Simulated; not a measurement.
Input and command of a calculation (plane waves; scalar-relativistic PAW potentials unless the input names others):

```yaml
crystal:
  lattice:
    - [5.687270568, 0.0, 0.0]
    - [0.0, 5.687270568, 0.0]
    - [0.0, 0.0, 5.687270568]
  atoms:
    - { symbol: Pb, position: [0.5, 0.5, 0.5] }
    - { symbol: Tl, position: [0.0, 0.0, 0.0] }
    - { symbol: Cl, position: [0.0, 0.5, 0.5] }
    - { symbol: Cl, position: [0.5, 0.5, 0.0] }
    - { symbol: Cl, position: [0.5, 0.0, 0.5] }
basis:
  ecutwfc: 420
kpoints:
  mp_grid: { grid: [6, 6, 6] }
hamiltonian:
  xc: scan0x
scf:
  occupations: { method: gaussian, width: 0.02 }
  max_iter: 75
output:
  forces: true
  eigenvalues: true
  stress: true
```

```bash
dft run input.yaml --threads 1 --pin off --max-ram 2560MiB --backend cpu --events-out ev --progress --plain --runs-dir out
```

Question: What is wrong with this input?

Answer: The program refuses it, because of an unknown functional (hamiltonian.xc: "pbe" → "scan0x"). With the sound run's settings it is accepted.

Abridged log:
```
Error: YAML parse error: error: line 17 column 7: hamiltonian.xc: unknown variant `scan0x`, expected one of `lda`, `lda-pw`, `pw92`, `pbe`, `pbesol`, `rpbe`, `revpbe`, `blyp`, `pbe0`, `revpbe0`, `b3lyp`, `b3lyp5`, `hse06`, `wpbeh`, `hiss`, `lc_wpbe`, `cam_b3lyp`, `hf`, `r2scan`, `r2scanh`, `r2scan0`, `r2scan50`
  --> <input>:17:7
   |
15 |   mp_grid: { grid: [6, 6, 6] }
16 | hamiltonian:
17 |   xc: scan0x
   |       ^ hamiltonian.xc: unknown variant `scan0x`, expected one of `lda`, `lda-pw`, `pw92`, `pbe`, `pbesol`, `rpbe`, `revpbe`, `blyp`, `pbe0`, `revpbe0`, `b3lyp`, `b3lyp5`, `hse06`, `wpbeh`, `hiss`, `lc_wpbe`, `cam_b3lyp`, `hf`, `r2scan`, `r2scanh`, `r2scan0`, `r2scan50`
18 | scf:
19 |   occupations: { method: gaussian, width: 0.02 }
   |
```